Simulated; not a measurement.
Input file for the program:

Input:
```yaml
crystal:
  lattice:
    - [2.7400001704, 0.0, 0.0]
    - [-1.3700000852, 2.372909754, 0.0]
    - [0.0, 0.0, 4.32646]
  atoms:
    - { symbol: Os, position: [0.3333333333, 0.6666666667, 0.75] }
    - { symbol: Os, position: [0.6666666667, 0.3333333333, 0.25] }
kpoints:
  mp_grid: { grid: [14, 14, 8] }
hamiltonian:
  xc: r2scan
  dispersion: d4
  pseudopotentials: { paw: { folder: ./paw }, kind: paw }
scf:
  occupations: { method: gaussian, width: 0.1 }
relax:
  f_tol: 0.02
  max_steps: 150
  cell: {}
output: { eigenvalues: true }
```

Output (shortened):

```
Pseudopotential: Os, paw, valence charge 16
Functional definition: r2SCAN
Crystal: 2 atoms, lattice volume = 28.130 Å³
Basis set: ecut = 500 eV, 699 PW (Γ), exchange–correlation on 80×80×128 points (64 copies of the dense FFT grid, shifted against one another)
Bands: 20, of which v1, the nominal top of the filled ones, is band 16 counted from 1 (15 counted from 0)
Symmetry: 24 space group operations
Space group: P63/mmc (ITA 194), of the structure as read, at distance tolerance 3.0e-5 Å
k-points: 120 of 1568
iter 1 solved again at ethr=2.05e-3 eV; its pass at ethr=3.10e-3 eV (dr2=6.56e-1 eV) is discarded
SCF iter   1: F=—  HF=-22798.150074 eV  |F-HF|=—  |Δ(HF+E_count)|=         —  Δρ=5.26e-2  dr2=6.55e-1  dr2_τ=5.16e-2  ethr=2.05e-3  ⟨swp⟩=1.0  Hψ=13655  notcnv=0
preconditioner: auto → none
SCF iter   2: F=—  HF=-22798.079464 eV  |F-HF|=—  |Δ(HF+E_count)|=   7.06e-2  Δρ=2.91e-2  dr2=1.77e-1  dr2_τ=1.74e-2  ethr=2.05e-3  ⟨swp⟩=2.6  Hψ=4114  notcnv=0
SCF iter   3: F=—  HF=-22798.076946 eV  |F-HF|=—  |Δ(HF+E_count)|=   2.52e-3  Δρ=3.82e-3  dr2=3.29e-3  dr2_τ=5.16e-4  ethr=5.54e-4  ⟨swp⟩=2.3  Hψ=4217  notcnv=0
SCF iter   4: F=—  HF=-22798.077103 eV  |F-HF|=—  |Δ(HF+E_count)|=   1.57e-4  Δρ=4.28e-4  dr2=2.17e-5  dr2_τ=3.17e-6  ethr=1.03e-5  ⟨swp⟩=2.5  Hψ=4038  notcnv=0
SCF iter   5: F=—  HF=-22798.077127 eV  |F-HF|=—  |Δ(HF+E_count)|=   2.37e-5  Δρ=6.43e-5  dr2=6.36e-7  dr2_τ=1.27e-7  ethr=6.79e-8  ⟨swp⟩=2.0  Hψ=3909  notcnv=0
SCF iter   6: F=-22798.077128 eV  HF=-22798.077127 eV  |F-HF|=4.60e-8  |Δ(HF+E_count)|=   6.29e-7  Δρ=1.40e-5  dr2=3.61e-8  dr2_τ=3.00e-9  ethr=3.13e-10  ⟨swp⟩=6.3  Hψ=11354  notcnv=0
SCF 1 converged in 6 iterations: F = -22798.077128 eV  dr2 = 3.61e-8
relax step   1: F+E_penalty+E_count = -22798.07712754 eV  Δ(F+E_penalty+E_count) = +0.000e0 eV  max|allowed force component| = 6.014e-17 eV/Å  Δτ_max = 0.0000 Å  P = -3.300 GPa  Ω = 28.130 Å³  (6 SCF iters, dr2 threshold 1.00e-7 eV, accepted)
Crystal: 2 atoms, lattice volume = 27.456 Å³
Basis set: ecut = 500 eV, 687 PW (Γ), exchange–correlation on 80×80×128 points (64 copies of the dense FFT grid, shifted against one another)
iter 1 solved again at ethr=4.56e-7 eV; its pass at ethr=3.10e-3 eV (dr2=1.46e-4 eV) is discarded
SCF iter   1: F=—  HF=-22798.043246 eV  |F-HF|=—  |Δ(HF+E_count)|=         —  Δρ=9.79e-4  dr2=1.38e-4  dr2_τ=2.85e-2  ethr=4.56e-7  ⟨swp⟩=2.1  Hψ=14445  notcnv=0
preconditioner: auto → none
SCF iter   2: F=—  HF=-22798.068749 eV  |F-HF|=—  |Δ(HF+E_count)|=   2.55e-2  Δρ=6.50e-4  dr2=4.38e-5  dr2_τ=9.75e-6  ethr=4.33e-7  ⟨swp⟩=2.1  Hψ=4372  notcnv=0
SCF iter   3: F=—  HF=-22798.068796 eV  |F-HF|=—  |Δ(HF+E_count)|=   4.68e-5  Δρ=2.67e-4  dr2=6.32e-6  dr2_τ=1.94e-6  ethr=1.37e-7  ⟨swp⟩=3.0  Hψ=4364  notcnv=0
SCF iter   4: F=—  HF=-22798.068808 eV  |F-HF|=—  |Δ(HF+E_count)|=   1.23e-5  Δρ=4.75e-5  dr2=2.90e-7  dr2_τ=1.83e-7  ethr=1.98e-8  ⟨swp⟩=2.0  Hψ=3376  notcnv=0
SCF iter   5: F=-22798.068809 eV  HF=-22798.068809 eV  |F-HF|=1.65e-8  |Δ(HF+E_count)|=   2.13e-7  Δρ=1.14e-5  dr2=2.95e-8  dr2_τ=5.90e-9  ethr=6.25e-10  ⟨swp⟩=5.0  Hψ=9519  notcnv=0
SCF 2 converged in 5 iterations: F = -22798.068809 eV  dr2 = 2.95e-8
relax step   2: F+E_penalty+E_count = -22798.06880863 eV  Δ(F+E_penalty+E_count) = +8.319e-3 eV  max|allowed force component| = 1.619e-16 eV/Å  Δτ_max = 0.0000 Å  P = +7.584 GPa  Ω = 27.456 Å³  energy of the carried Pulay correction = +2.871e-4 eV  (5 SCF …
Crystal: 2 atoms, lattice volume = 27.923 Å³
iter 1 solved again at ethr=2.37e-7 eV; its pass at ethr=3.10e-3 eV (dr2=7.59e-5 eV) is discarded
SCF iter   1: F=—  HF=-22798.065681 eV  |F-HF|=—  |Δ(HF+E_count)|=         —  Δρ=7.11e-4  dr2=8.17e-5  dr2_τ=1.38e-2  ethr=2.37e-7  ⟨swp⟩=2.1  Hψ=14717  notcnv=0
preconditioner: auto → none
SCF iter   2: F=—  HF=-22798.079596 eV  |F-HF|=—  |Δ(HF+E_count)|=   1.39e-2  Δρ=5.30e-4  dr2=4.27e-5  dr2_τ=1.08e-5  ethr=2.37e-7  ⟨swp⟩=2.4  Hψ=4494  notcnv=0
SCF iter   3: F=—  HF=-22798.079601 eV  |F-HF|=—  |Δ(HF+E_count)|=   5.03e-6  Δρ=2.51e-4  dr2=5.74e-6  dr2_τ=1.16e-6  ethr=1.34e-7  ⟨swp⟩=2.4  Hψ=3732  notcnv=0
SCF iter   4: F=—  HF=-22798.079613 eV  |F-HF|=—  |Δ(HF+E_count)|=   1.22e-5  Δρ=5.94e-5  dr2=8.34e-7  dr2_τ=1.06e-7  ethr=1.79e-8  ⟨swp⟩=2.0  Hψ=4081  notcnv=0
SCF iter   5: F=—  HF=-22798.079621 eV  |F-HF|=—  |Δ(HF+E_count)|=   8.03e-6  Δρ=1.94e-5  dr2=1.01e-7  dr2_τ=8.14e-9  ethr=2.61e-9  ⟨swp⟩=2.4  Hψ=3881  notcnv=0
SCF iter   6: F=—  HF=-22798.079621 eV  |F-HF|=—  |Δ(HF+E_count)|=   3.16e-8  Δρ=4.06e-6  dr2=4.03e-9  dr2_τ=3.66e-10  ethr=3.17e-10  ⟨swp⟩=2.5  Hψ=3851  notcnv=0
SCF iter   7: F=—  HF=-22798.079621 eV  |F-HF|=—  |Δ(HF+E_count)|=  7.20e-10  Δρ=9.36e-7  dr2=2.06e-10  dr2_τ=2.04e-11  ethr=1.26e-11  ⟨swp⟩=2.2  Hψ=3562  notcnv=0
SCF iter   8: F=-22798.079621 eV  HF=-22798.079621 eV  |F-HF|=1.09e-11  |Δ(HF+E_count)|=  2.18e-11  Δρ=2.09e-7  dr2=9.85e-12  dr2_τ=9.82e-13  ethr=1.00e-12  ⟨swp⟩=4.3  Hψ=11861  notcnv=0
SCF 3 converged in 8 iterations: F = -22798.079621 eV  dr2 = 9.85e-12
relax step   3: F+E_penalty+E_count = -22798.07962133 eV  Δ(F+E_penalty+E_count) = -2.494e-3 eV  max|allowed force component| = 3.701e-17 eV/Å  Δτ_max = 0.0000 Å  P = -0.107 GPa  Ω = 27.923 Å³  energy of the carried Pulay correction = +8.761e-5 eV  (8 SCF iters, accepted)
Crystal: 2 atoms, lattice volume = 27.916 Å³
iter 1 solved again at ethr=1.21e-10 eV; its pass at ethr=3.10e-3 eV (dr2=3.86e-8 eV) is discarded
SCF iter   1: F=—  HF=-22798.079624 eV  |F-HF|=—  |Δ(HF+E_count)|=         —  Δρ=1.70e-5  dr2=6.09e-8  dr2_τ=3.29e-6  ethr=1.21e-10  ⟨swp⟩=3.0  Hψ=13759  notcnv=0
preconditioner: auto → none
SCF iter   2: F=-22798.079627 eV  HF=-22798.079627 eV  |F-HF|=4.86e-9  |Δ(HF+E_count)|=   3.02e-6  Δρ=8.84e-6  dr2=8.81e-9  dr2_τ=2.71e-9  ethr=1.21e-10  ⟨swp⟩=3.0  Hψ=9724  notcnv=0
SCF 4 converged in 2 iterations: F = -22798.079627 eV  dr2 = 8.81e-9
relax step   4: F+E_penalty+E_count = -22798.07962700 eV  Δ(F+E_penalty+E_count) = -5.675e-6 eV  max|allowed force component| = 1.110e-16 eV/Å  Δτ_max = 0.0000 Å  P = +0.002 GPa  Ω = 27.916 Å³  energy of the carried Pulay correction = +9.052e-5 eV  (2 SCF …
Crystal: 2 atoms, lattice volume = 27.916 Å³
iter 1 solved again at ethr=1.38e-8 eV; its pass at ethr=3.10e-3 eV (dr2=4.43e-6 eV) is discarded
SCF iter   1: F=—  HF=-22798.079528 eV  |F-HF|=—  |Δ(HF+E_count)|=         —  Δρ=1.86e-5  dr2=1.83e-8  dr2_τ=1.29e-7  ethr=1.38e-8  ⟨swp⟩=3.8  Hψ=17808  notcnv=0
preconditioner: auto → none
SCF iter   2: F=—  HF=-22798.079535 eV  |F-HF|=—  |Δ(HF+E_count)|=   7.11e-6  Δρ=8.76e-6  dr2=3.14e-9  dr2_τ=1.93e-9  ethr=5.71e-11  ⟨swp⟩=2.1  Hψ=4300  notcnv=0
SCF iter   3: F=—  HF=-22798.079535 eV  |F-HF|=—  |Δ(HF+E_count)|=   4.73e-9  Δρ=1.77e-6  dr2=1.71e-10  dr2_τ=1.26e-10  ethr=9.82e-12  ⟨swp⟩=2.5  Hψ=3881  notcnv=0
SCF iter   4: F=-22798.079535 eV  HF=-22798.079535 eV  |F-HF|=1.46e-11  |Δ(HF+E_count)|=  2.47e-10  Δρ=2.10e-7  dr2=3.02e-12  dr2_τ=1.09e-12  ethr=1.00e-12  ⟨swp⟩=6.3  Hψ=11775  notcnv=0
SCF 5 converged in 4 iterations: F = -22798.079535 eV  dr2 = 3.02e-12
relax step   5: F+E_penalty+E_count = -22798.07953490 eV  Δ(F+E_penalty+E_count) = +9.210e-5 eV  max|allowed force component| = 9.252e-17 eV/Å  Δτ_max = 0.0000 Å  P = +0.002 GPa  Ω = 27.916 Å³  stress off target by 2.92e-3 GPa  SCF on the basis re-selected at …
basis re-selected at this cell: Δ(F+E_penalty+E_count) = +9.210e-5 eV, ΔP =  0.000 GPa vs the last step
the relaxation is at rest under the 24 symmetry operations that the run kept from its start: a minimum is not shown …
SCF converged after 4 iterations
Stability not checked: this state was not tested for a lower state beside it, because too few of the mixer's solves of this state at the end of the SCF gave a …
Free energy (F): -22798.079535 eV
Harris-Foulkes:  -22798.079535 eV  (|F-HF|=1.46e-11)
Internal energy: -22798.070971 eV  (E = F + TS)
E sigma→0 (E₀):  -22798.075253 eV
Entropy (-TS):   -0.008564 eV (-4.282 meV/atom)
Fermi energy:    25.909159 eV
--- Per-component energies (eV) ---
  E_band       = -162.477588
  E_kinetic    = 985.878208
  E_local      = -1821.675046  (includes V_loc(G=0)·N_el)
  E_nonlocal   = 394.375802
  E_hartree    = 654.724305
  E_xc         = -438.895128
  E_vxc        = -537.367321  (∫ρ·V_xc dr)
  E_paw        = -18150.228893  (= ΣΔE_a)
  E_vpaw       = -524.302908  (= ΣTr[D̂ρ^β])
  E_aug_tail   = 0.000489  (compensation charges beyond the density's cutoff)
  E_vtau       = 31.164565  (kinetic-family band-sum trace: ∫τ·v_τ [+ j·A + Jᵃ·Aᵃ] dr)
  E_ewald      = -4421.041489
  E_disp       = -0.438890  (pairwise vdW)
  E_core_change = -0.770329  (= ΣΔE_core)
  E_smearing   = -0.008564  (= −TS)
  E_closure    =  0.000000  (closes the sum)
  Σ components = -22798.079535   (vs F -22798.079535, Δ=0.00e0)
  [band-id]    e_kinetic+e_local+e_nonlocal+2·e_hartree+e_vxc+e_vpaw+e_augmentation_tail+e_vtau = -162.477600   (vs E_band -162.477588, Δ=-1.21e-5)
--- Forces (eV/Å), atoms counted from 1 ---
  atom   1  Os     0.00000000     0.00000000     0.00000000
  atom   2  Os     0.00000000     0.00000000     0.00000000
  max |Σ_I F_I| component: 1.85e-17 eV/Å
--- Stress (GPa, compression-positive) ---
        0.001717       0.000000       0.000000
        0.000000       0.001717       0.000000
        0.000000       0.000000       0.002917
  P = ⅓ Tr σ = 0.0021 GPa (0.021 kbar)
--- Band table (eV; the first three rows and the last of 120) ---
  k-point 0: bands = ["-62.8225", "-62.6885", "-22.2115", "-21.1941", "-21.1941", "-20.9988", "-20.9988", "-20.9357", "14.4136", "17.7144", "22.6906", "22.6906", "22.9960", "23.5699", "23.5699", "24.2050", "24.2050", "25.8876", "27.6444", "27.6444"]
  k-point 1: bands = ["-62.8174", "-62.6936", "-22.1658", "-21.1868", "-21.1868", "-21.0064", "-21.0064", "-20.9875", "14.6204", "17.7428", "22.5619", "22.5619", "22.8749", "23.4349", "23.4349", "24.5175", "24.5175", "25.2419", "27.6713", "27.6713"]
  k-point 2: bands = ["-62.8030", "-62.7082", "-22.0345", "-21.1658", "-21.1658", "-21.1333", "-21.0277", "-21.0277", "15.2098", "17.7679", "22.3859", "22.3859", "22.5655", "23.1114", "23.1114", "23.8920", "25.2189", "25.2189", "27.6444", "27.6444"]
  k-point 119: bands = ["-62.6825", "-62.6825", "-21.9608", "-21.9608", "-21.6373", "-21.6373", "-21.1608", "-21.1608", "19.6048", "19.6048", "20.7912", "20.7912", "22.2420", "22.2420", "24.4805", "24.4805", "27.6520", "27.6520", "34.0877", "34.0877"]
--- Relaxed structure (4 steps of the walk, 3 accepted, 1 SCFs on fresh bases) ---
  F+E_penalty+E_count = -22798.07953490 eV   max|allowed force component| = 9.252e-17 eV/Å   (the final SCF, on the basis selected at the relaxed cell)
  cell:  # Å, volume = 27.9160 Å³
    - [2.73498822244572, 0.0, 0.0]
    - [-1.36749411122286, 2.368569279689239, 0.0]
    - [0.0, 0.0, 4.309353927445197]
  atoms:
    - { symbol: Os, position: [0.3333333333333333, 0.6666666666666666, 0.7499999999999999] }
    - { symbol: Os, position: [0.6666666666666666, 0.3333333333333333, 0.25] }
```

Cost: very roughly 30 core-seconds on shared cores.

Space group P6_3/mmc (hcp (Mg type)). The r²SCAN+D4 relaxation kept the symmetry of its start. No spin polarisation was allowed. The pairwise dispersion correction was not fitted to metals. Spin–orbit coupling is left out wherever it is not named.

Potentials: the earlier of the program's two PAW sets. The files were generated under PBE; for other functionals the program regenerates the frozen cores, and for LDA and PBEsol the local potential too.

The program is a plane-wave DFT code.
